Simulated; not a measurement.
Each is relaxed and computed with an electronic-structure code at the LDA level (PAW). Which is the only one with a gap?
A. YSi2Pt2, I4/mmm (Y on 2a, Si on 4e, Pt on 4d)
B. SiGe, wurtzite
C. ScSi, Cmcm (Sc on 4c, Si on 4c)
D. CoSi2, fluorite or antifluorite type

B, SiGe, wurtzite. SiGe: gap 0.32 eV (indirect); YSi2Pt2: metal; CoSi2: metal; ScSi: metal. Standing as an ambient phase not checked: SiGe, wurtzite; YSi2Pt2, I4/mmm (Y on 2a, Si on 4e, Pt on 4d); ScSi, Cmcm (Sc on 4c, Si on 4c). All cells were relaxed under the symmetry of their starts (and spin orders); stability against distortions was not tested throughout. Rows with no word on spin ran without spin polarisation. Scalar-relativistic: spin–orbit coupling is off unless named, which matters more the heavier the elements.

Potentials: the later of the program's two PAW sets.
